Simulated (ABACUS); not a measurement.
Input and output of a self-consistent single point for AlN (P6_3mc, 8 atoms in the cell; from Materials Project mp-661, changed as shown) (ABACUS).

Computed with LDA (PW92), PseudoDojo 0.4 standard norm-conserving LDA (tails mended) pseudopotentials (plane waves; ABACUS).

The change in words: lattice scaled by 0.98. Reference geometry (P6_3mc):
```
CELL_PARAMETERS angstrom
      3.12859     0.00000     0.00000
      0.00000     5.41888     0.00000
      0.00000     0.00000     5.01696
ATOMIC_POSITIONS crystal
  Al 0.50000 0.16667 0.49929
  Al 0.00000 0.33333 0.99929
  Al 0.00000 0.66667 0.49929
  Al 0.50000 0.83333 0.99929
  N  0.50000 0.16667 0.88071
  N  0.00000 0.33333 0.38071
  N  0.00000 0.66667 0.88071
  N  0.50000 0.83333 0.38071
```

Reference input (self-consistent single point, DFT, LDA (PW92), plane waves, PseudoDojo 0.4 standard norm-conserving LDA (tails mended) pseudopotentials): KPT = Gamma 8 4 6 0 0 0; basis_type = pw; dft_functional = PWLDA; ecutwfc = 84 Ry; smearing_method = fixed; potentials = PseudoDojo 0.4 standard norm-conserving LDA (tails mended); symmetry = 1; symmetry_prec = 1e-05; ks_solver = dav_subspace; scf_nmax = 100; scf_thr = 1.0e-09 Ry; mixing_type = broyden. This run's input differs from it in these lines:

```diff
@@ -27,5 +27,5 @@
 LATTICE_VECTORS
-   5.9121782562    0.0000000000    0.0000000000
-   0.0000000000   10.2401934330    0.0000000000
-   0.0000000000    0.0000000000    9.4806803782
+   5.7939343132    0.0000000000    0.0000000000
+   0.0000000000   10.0353886951    0.0000000000
+   0.0000000000    0.0000000000    9.2910671486
 
@@ -37,6 +37,6 @@
 4
-   2.9560891281    1.7067023189    4.7336089060 1 1 1
-   0.0000000000    3.4133943976    9.4739490951 1 1 1
-   0.0000000000    6.8267990354    4.7336089060 1 1 1
-   2.9560891281    8.5334911141    9.4739490951 1 1 1
+   2.8969671566    1.6725681276    4.6389369166 1 1 1
+   0.0000000000    3.3451262199    9.2844704909 1 1 1
+   0.0000000000    6.6902624752    4.6389369166 1 1 1
+   2.8969671566    8.3628205675    9.2844704909 1 1 1
 
@@ -45,6 +45,6 @@
 4
-   2.9560891281    1.7067023189    8.3497300159 1 1 1
-   0.0000000000    3.4133943976    3.6093898268 1 1 1
-   0.0000000000    6.8267990354    8.3497300159 1 1 1
-   2.9560891281    8.5334911141    3.6093898268 1 1 1
+   2.8969671566    1.6725681276    8.1827357484 1 1 1
+   0.0000000000    3.3451262199    3.5372021741 1 1 1
+   0.0000000000    6.6902624752    8.1827357484 1 1 1
+   2.8969671566    8.3628205675    3.5372021741 1 1 1
 # file: KPT
```

Output (repeated stretches shortened):

```
 SELF-CONSISTENT
 -------------------------------------------
                                 init_chg = atomic

 PW ALGORITHM --------------- ION=   1  ELEC=   1--------------------------------

 Density error is 2.37075607818
                          Error Threshold = 0.01
 E_KohnSham     -101.8849933045      -1386.2164496327
 E_Fermi        0.3069095862         4.1757191430

 PW ALGORITHM --------------- ION=   1  ELEC=   2--------------------------------

 Density error is 0.927981906409
                          Error Threshold = 0.00740861274431
 E_KohnSham     -102.5654474020      -1395.4745025868
   [... lines left out ...]

 Density error is 1.31182358481e-08
                          Error Threshold = 4.86787534578e-10
 E_KohnSham     -102.7489756587      -1397.9715326211
 E_Fermi        0.5344867946         7.2720659118

 PW ALGORITHM --------------- ION=   1  ELEC=  10--------------------------------

 Density error is 9.03951112748e-10
                          Error Threshold = 4.09944870254e-11
 E_KohnSham     -102.7489756620      -1397.9715326662
 E_KS(sigma->0) -102.7489756620      -1397.9715326662
 E_entropy(-TS) 0.0000000000         0.0000000000
 E_Fermi        0.5344746967         7.2719013121
 charge density convergence is achieved
 final etot is -1397.9715327 eV
 EFERMI = 7.2719013121 eV

 STATE ENERGY(eV) AND OCCUPATIONS    NSPIN == 1
   [... 23 lines left out ...]

 TOTAL-FORCE (eV/Angstrom)
                       Al1         0.0000000000        -0.0000855278        -0.0175307451
                       Al2         0.0000000000         0.0000151525        -0.0175471861
                       Al3         0.0000000000        -0.0000151525        -0.0175471861
                       Al4         0.0000000000         0.0000855278        -0.0175307451
                        N1         0.0000000000        -0.0000847161         0.0175424925
                        N2         0.0000000000        -0.0000039115         0.0175354387
                        N3         0.0000000000         0.0000039115         0.0175354387
   [... lines left out ...]

 TOTAL-STRESS (KBAR)
        32.4084703786         0.0000000000         0.0000000000
         0.0000000000        32.3863739113         0.0000000000
         0.0000000000         0.0000000000        26.4594265420
 TOTAL-PRESSURE: 30.418090 KBAR

 --------------------------------------------
 !FINAL_ETOT_IS -1397.9715326661673771 eV
 --------------------------------------------
```

The run converged in 10 iterations. Against the reference run the free energy drops by 12.7 meV/atom, the pressure goes from -8.97 to 3.04 GPa, the largest force goes from 0.005 to 0.018 eV/Å and the gap on the mesh goes from 4.088 to 4.631 eV.

The structure comes from a collection of computed structures, made at another level of theory; the collection holds predicted forms beside known ones.

Cost on one core: roughly 2.8 core-minutes.

“Tails mended”: in these copies of the files the far tail of each local potential was reset to the Coulomb form.
